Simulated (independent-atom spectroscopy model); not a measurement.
Calculated thin-foil intensities (RBEB ionisation, xraylib yields and rates) for an ideal detector. Only a fixed set of main lines is modelled (Kα, Kβ; from Sc Lℓ, Lη, Lα, Lβ1-4,6,15, Lγ1-3; from Gd Mα and Mβ, which are rough), and Siegbahn partners within 80 eV are merged at their weighted mean. Lines under 0.5 % are left out. Conditions: 200 keV beam, spectrum up to 10 keV.

Problem. Every element of the compound shows at least one peak. Which elements are present, and in what ratio?

| energy (keV) | relative intensity |
| --- | --- |
| 0.525 | 100.0 |
| 1.405 | 19.2 |
| 1.449 | 6.6 |
| 2.253 | 2.0 |
| 2.382 | 0.58 |
| 2.558 | 52.6 |
| 2.683 | 19.0 |
| 2.755 | 4.4 |
| 2.836 | 2.9 |
| 2.965 | 1.1 |
| 3.181 | 0.73 |
| 3.954 | 2.3 |
| 4.331 | 0.74 |
| 4.465 | 60.0 |
| 4.827 | 26.7 |
| 4.897 | 10.5 |
| 4.994 | 0.52 |
| 5.157 | 9.5 |
| 5.531 | 4.3 |
| 5.804 | 2.4 |
| 6.151 | 0.68 |
| 6.944 | 15.7 |
| 7.745 | 1.3 |
| 7.811 | 6.9 |
| 7.939 | 1.8 |
| 8.189 | 2.7 |
| 9.088 | 1.2 |
| 9.412 | 0.76 |

In this model the signal per atom, relative to the largest, is 0.434 for the peak at 0.525, 1.00 for the peak at 1.405, 0.911 for the peak at 2.558, 0.780 for the peak at 4.465.

Solution. Ba₄ErRu₃O₁₂. Assignments: 0.525 O Kα1,2, 1.405 Er Mα1,2, 1.449 Er Mβ, 2.253 Ru Lℓ, 2.382 Ru Lη, 2.558 Ru Lα1,2, 2.683 Ru Lβ1, 2.755 Ru Lβ3,4, 2.836 Ru Lβ2,15, 2.965 Ru Lγ1, 3.181 Ru Lγ2,3, 3.954 Ba Lℓ, 4.331 Ba Lη, 4.465 Ba Lα1,2, 4.827 Ba Lβ1, 4.897 Ba Lβ3,4, 4.994 Ba Lβ6, 5.157 Ba Lβ2,15, 5.531 Ba Lγ1, 5.804 Ba Lγ2,3, 6.151 Er Lℓ, 6.944 Er Lα1,2, 7.745 Er Lβ4, 7.811 Er Lβ1, 7.939 Er Lβ3, 8.189 Er Lβ2,15, 9.088 Er Lγ1, 9.412 Er Lγ2,3. Intensity over signal per atom gives O 100.0/0.434 ≈ 230, Er 19.2/1.00 ≈ 19, Ru 52.6/0.911 ≈ 58, Ba 60.0/0.780 ≈ 77, in the ratio 12 : 1 : 3 : 4.
